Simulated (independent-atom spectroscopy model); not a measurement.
**X-ray reflectivity of Hf / InP**

Model calculation of the specular X-ray reflectivity by Parratt recursion with Névot-Croce roughness and Henke factors; no beam divergence or background; θ is the grazing angle of incidence, not 2θ. Photon energy 8047.8 eV; layers from the top.

```
layer  density (g/cm³)  thickness (nm)  roughness of its top (nm)
   Hf            11.51            1.88                       0.22
  InP             4.81       substrate                       0.22
```

```tsv
θ (°)	log₁₀ R
0.1	-0.02
0.15	-0.04
0.2	-0.05
0.25	-0.09
0.3	-0.28
0.35	-0.75
0.4	-1.02
0.45	-1.21
0.5	-1.37
0.55	-1.50
0.6	-1.62
0.65	-1.73
0.7	-1.83
0.75	-1.92
0.8	-2.01
0.85	-2.10
0.9	-2.18
0.95	-2.26
1	-2.34
1.05	-2.42
1.1	-2.50
1.15	-2.58
1.2	-2.66
1.25	-2.74
1.3	-2.82
1.35	-2.90
1.4	-2.98
1.45	-3.07
1.5	-3.15
1.55	-3.24
1.6	-3.33
1.65	-3.42
1.7	-3.52
1.75	-3.62
1.8	-3.72
1.85	-3.83
1.9	-3.94
1.95	-4.05
2	-4.17
2.05	-4.29
2.1	-4.42
2.15	-4.55
2.2	-4.68
2.25	-4.80
2.3	-4.91
2.35	-4.99
2.4	-5.05
2.45	-5.07
2.5	-5.06
2.55	-5.04
2.6	-5.01
2.65	-4.98
2.7	-4.94
2.75	-4.92
2.8	-4.89
2.85	-4.87
2.9	-4.86
2.95	-4.85
3	-4.85
3.05	-4.85
```

The reflectivity stays below one half from 0.35° on. Away from its ends the grid shows 1 minimum deeper than 0.02 in log₁₀ R, and log₁₀ R is -4.8 at 3.05°.
